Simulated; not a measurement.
The calculation used an electronic-structure code, DFT PBE, scalar-relativistic, plane waves, PAW. Settings: cutoff 420 eV, Γ-centred meshes spaced at most about 0.3 Å⁻¹, and about 0.25 Å⁻¹ or finer for metals (2π included), Gaussian smearing. No spin polarisation.

These are static total energies at zero pressure.

Two relaxed structures of BaNaH:

1. Space group P4/mmm (No. 123), tetragonal, a = 4.462 Å, c = 5.096 Å. Na has 4 H at 3.16 Å, 8 Ba at 4.06 Å and 4 Na at 4.46 Å; around Ba lie 2 H at 2.55 Å, 8 Na at 4.06 Å and 4 Ba at 4.46 Å; H has 2 Ba at 2.55 Å and 4 Na at 3.16 Å.

2. Space group P-6m2 (No. 187), hexagonal, a = 4.418 Å, c = 6.414 Å. Around Na lie 6 H at 4.10 Å, 6 Ba at 4.10 Å and 6 Na at 4.42 Å; Ba has 3 H at 2.55 Å, 6 Na at 4.10 Å and 6 Ba at 4.42 Å; H is surrounded by 3 Ba at 2.55 Å and 6 Na at 4.10 Å.

Problem. Which would you expect to be lower, and how large is the difference?

Solution. Cell 2 is lower, by 74 meV/atom. Cell 1 has space group P4/mmm (No. 123), 33.8 Å³/atom and no gap on its mesh; cell 2 has space group P-6m2 (No. 187), 36.1 Å³/atom and no gap. Counting H atoms around Ba and Na (those within 1.25 times the shortest such distance or 1.15 times the sum of covalent radii, 1.27 where that leaves under three; the shortest distance is added where it exceeds 1.18 times the sum of covalent radii), cell 1 has Ba 2, Na 4 from 3.2 Å and cell 2 has Ba 3, Na 6 from 4.1 Å. The lower one is the more open, so pressure narrows the difference. Both come from invented guesses.

With hydrogen, zero-point motion can shift such differences by 10 meV/atom or more. Cells relaxed within their symmetry can be saddle points.
